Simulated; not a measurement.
Unnamed-code input:

Unnamed-code input:
```yaml
crystal:
  lattice:
    - [1.6954967864, 0.9788955261, 8.1882528464]
    - [-1.6954967864, 0.9788955261, 8.1882528464]
    - [0.0, -1.9577910521, 8.1882528464]
  atoms:
    - { symbol: Tl, position: [0.0, 0.0, 0.0] }
    - { symbol: Tl, position: [0.2214744419, 0.2214744419, 0.2214744419] }
    - { symbol: Tl, position: [0.7785255581, 0.7785255581, 0.7785255581] }
kpoints:
  mp_grid: { grid: [14, 14, 14] }
  band_path:
    path:
      - [[0.0, 0.0, 0.0], [0.5, 0.5, 0.5], [0.823805395, 0.176194605, 0.5]]  # Γ-T-H_2
      - [[0.5, -0.176194605, 0.176194605], [0.5, 0.0, 0.0], [0.0, 0.0, 0.0], [0.3380973025, -0.3380973025, 0.0]]  # H_0-L-Γ-S_0
      - [[0.6619026975, 0.0, 0.3380973025], [0.5, 0.0, 0.5], [0.0, 0.0, 0.0]]  # S_2-F-Γ
    npoints: 16
basis: { xc_grid: 2 }
hamiltonian:
  xc: lda
  pseudopotentials: { kind: paw }
scf:
  n_extra_bands: 8
  convergence: { dr2_threshold: 0.0000000001 }
  occupations: { method: gaussian, width: 0.1 }
checkpoint: { write: metal.run }
output:
  forces: true
  stress: true
  eigenvalues: true
  cutoff_correction: 700 eV
  dos:
    e_range: [-15.0, 12.0]
    de: 0.05
    nscf_kmesh: { grid: [21, 21, 21] }
    projected: { site_lists: { cell: [Tl] } }
```

Output (shortened):

```
basis.fft_grid_basis auto: the FFT boxes are laid along the combinations [[1, 0, -1], [0, 1, -1], [0, 0, 1]] of the cell's own vectors, 3.391, 3.391 and 8.419 …
Pseudopotentials: kind: paw
Pseudopotential: Tl, paw, valence charge 13
Functional definition: SPW92
Crystal: 3 atoms, lattice volume = 81.541 Å³
Basis set: ecut = 420 eV, 1569 PW (Γ), FFT grids on a1−a3, a2−a3, a3, exchange–correlation on 48×48×120 points (8 copies of the dense FFT grid, shifted against one another)
Bands: 28, of which v1, the nominal top of the filled ones, is band 20 counted from 1 (19 counted from 0)
Symmetry: 12 space group operations
Space group: R-3m (ITA 166), of the structure as read, at distance tolerance 4.3e-5 Å
k-points: 288 of 2744
PAW frozen core: Tl, regenerated for the run's functional, and the local potential with it
Initial wavefunctions: pseudopotential atomic-orbital guess
Eigensolver: davidson
Functional: x = slater, c = lda
SCF iter   1: F=—  HF=-33439.762400 eV  |F-HF|=—  |Δ(HF+E_count)|=         —  Δρ=4.87e-3  dr2=1.62e-2  ethr=1.77e-3  ⟨swp⟩=6.9  Hψ=38232  notcnv=0  defer=73
all-band conjugate gradients solve this SCF's bands
preconditioner: auto → Kerker (q_TF=auto, 2.413 Å⁻¹)
SCF iter   2: F=—  HF=-33439.753703 eV  |F-HF|=—  |Δ(HF+E_count)|=   8.70e-3  Δρ=2.07e-3  dr2=3.28e-3  ethr=4.15e-5  ⟨swp⟩=2.6  Hψ=16444  notcnv=0  defer=114
SCF iter   3: F=—  HF=-33439.752430 eV  |F-HF|=—  |Δ(HF+E_count)|=   1.27e-3  Δρ=2.51e-4  dr2=9.43e-5  ethr=8.41e-6  ⟨swp⟩=2.0  Hψ=12262  notcnv=0  defer=114
SCF iter   4: F=—  HF=-33439.752422 eV  |F-HF|=—  |Δ(HF+E_count)|=   7.83e-6  Δρ=7.60e-5  dr2=1.31e-5  ethr=2.42e-7  ⟨swp⟩=2.0  Hψ=8691  notcnv=0  defer=114
SCF iter   5: F=—  HF=-33439.752418 eV  |F-HF|=—  |Δ(HF+E_count)|=   4.17e-6  Δρ=1.80e-5  dr2=7.36e-7  ethr=3.36e-8  ⟨swp⟩=1.5  Hψ=7622  notcnv=0  defer=114
SCF iter   6: F=—  HF=-33439.752420 eV  |F-HF|=—  |Δ(HF+E_count)|=   2.16e-6  Δρ=5.58e-6  dr2=4.26e-8  ethr=1.89e-9  ⟨swp⟩=2.5  Hψ=11994  notcnv=0  defer=114
SCF iter   7: F=—  HF=-33439.752420 eV  |F-HF|=—  |Δ(HF+E_count)|=   7.01e-9  Δρ=1.54e-6  dr2=4.71e-9  ethr=1.09e-10  ⟨swp⟩=2.3  Hψ=12882  notcnv=0  defer=114
SCF iter   8: F=—  HF=-33439.752420 eV  |F-HF|=—  |Δ(HF+E_count)|=  8.29e-10  Δρ=3.94e-7  dr2=1.78e-10  ethr=1.21e-11  ⟨swp⟩=2.4  Hψ=13022  notcnv=0  defer=114
SCF iter   9: F=-33439.752420 eV  HF=-33439.752420 eV  |F-HF|=2.91e-11  |Δ(HF+E_count)|=    0.00e0  Δρ=1.43e-7  dr2=2.34e-11  ethr=1.00e-12  ⟨swp⟩=8.0  Hψ=33067  notcnv=0
SCF 1 converged in 9 iterations: F = -33439.752420 eV  dr2 = 2.34e-11
NSCF: frozen V_eff on 115 k-points
NSCF: frozen V_eff on 891 k-points
SCF converged after 9 iterations
Free energy (F): -33439.752420 eV
Harris-Foulkes:  -33439.752420 eV  (|F-HF|=2.91e-11)
Internal energy: -33439.745748 eV  (E = F + TS)
E sigma→0 (E₀):  -33439.749084 eV
Entropy (-TS):   -0.006672 eV (-2.224 meV/atom)
Estimated correction to a cutoff of 700 eV: -0.003696 eV
Fermi energy:    10.785755 eV
--- Per-component energies (eV) ---
  E_band       = 37.820272
  E_kinetic    = 1001.891969
  E_local      = -2541.769791  (includes V_loc(G=0)·N_el)
  E_nonlocal   = 964.028376
  E_hartree    = 934.429183
  E_xc         = -687.587582
  E_vxc        = -430.325175  (∫ρ·V_xc dr)
  E_paw        = -29604.288856  (= ΣΔE_a)
  E_vpaw       = -824.863755  (= ΣTr[D̂ρ^β])
  E_aug_tail   = 0.000097  (compensation charges beyond the density's cutoff)
  E_ewald      = -3506.024462
  E_core_change = -0.424683  (= ΣΔE_core)
  E_smearing   = -0.006672  (= −TS)
  E_closure    =  0.000000  (closes the sum)
  Σ components = -33439.752420   (vs F -33439.752420, Δ=0.00e0)
  [band-id]    e_kinetic+e_local+e_nonlocal+2·e_hartree+e_vxc+e_vpaw+e_augmentation_tail = 37.820088   (vs E_band 37.820272, Δ=-1.84e-4)
--- Forces (eV/Å), atoms counted from 1 ---
  atom   1  Tl     0.00000000     0.00000000     0.00000000
  atom   2  Tl     0.00000000     0.00000000    -0.00026858
  atom   3  Tl     0.00000000     0.00000000     0.00026858
  max |Σ_I F_I| component: 0.0 eV/Å
--- Stress (GPa, compression-positive) ---
        0.004716       0.000000       0.000000
        0.000000       0.004716       0.000000
        0.000000       0.000000       0.002924
  P = ⅓ Tr σ = 0.0041 GPa (0.041 kbar)
  The stress holds the Pulay correction. Without it, at fixed plane waves, as pw.x and ABINIT print it: P = -0.0346 GPa
  The stress includes an estimate of the error left by incomplete SCF convergence (largest component 0.0001 GPa).
--- Band table (eV; the first three rows and the last of 288) ---
  k-point 0: bands = ["-1.0175", "-1.0013", "-0.8289", "-0.8289", "-0.8104", "-0.7845", "-0.7845", "-0.7524", "-0.7524", "-0.5887", "-0.5887", "-0.3304", "-0.3304", "-0.3131", "-0.3131", "0.3207", "2.9658", "3.0652", "11.4262", "11.4889", "19.5709", "19.5709", "19.5985", "19.5985", "21.2807", "21.2807", "21.2986", "21.3929"]
  k-point 1: bands = ["-1.0012", "-0.9793", "-0.8363", "-0.8273", "-0.8080", "-0.7637", "-0.7600", "-0.7542", "-0.7322", "-0.5995", "-0.5951", "-0.3669", "-0.3311", "-0.3284", "-0.3120", "0.4243", "2.9825", "3.2544", "11.2990", "11.7859", "18.2080", "18.7475", "19.0086", "19.3524", "20.3601", "21.0215", "21.5405", "21.6960"]
  k-point 2: bands = ["-0.9798", "-0.9544", "-0.8472", "-0.8282", "-0.7661", "-0.7593", "-0.7313", "-0.6924", "-0.6790", "-0.6189", "-0.5948", "-0.4377", "-0.3844", "-0.3245", "-0.3083", "0.7427", "3.1688", "3.6756", "11.3139", "12.2438", "16.0779", "16.9416", "18.1176", "18.6008", "18.9533", "20.4839", "20.8134", "21.5950"]
  k-point 287: bands = ["-1.0935", "-0.8657", "-0.8474", "-0.8288", "-0.8288", "-0.7785", "-0.7785", "-0.7682", "-0.7682", "-0.5184", "-0.5184", "-0.4612", "-0.4612", "-0.2430", "-0.2430", "0.9346", "1.0221", "5.5591", "7.6810", "17.0148", "17.1694", "19.0875", "19.0875", "20.6635", "20.6635", "20.7077", "20.7077", "21.2245"]
  band table: 28 of 28 bands, residual norms ≤ 1.0e-3 eV
```

Cost: roughly 2.8 core-minutes on shared cores.

The first step of the workflow began from a Materials Project structure, measured or hypothetical; the Crystallography Open Database copy checked does not list it. It is not the phase usual at ambient conditions (space group No. 194). The cell was relaxed with LDA under the symmetry of its start; whether a distortion lowers the energy is not shown. Axis ratios of metals converge slowly with the k-mesh, so a and c are less sure than the volume. Scalar-relativistic: spin–orbit coupling is off unless named, which matters more the heavier the elements.

Potentials: the later of the program's two PAW sets.

The unnamed code is a plane-wave DFT program.
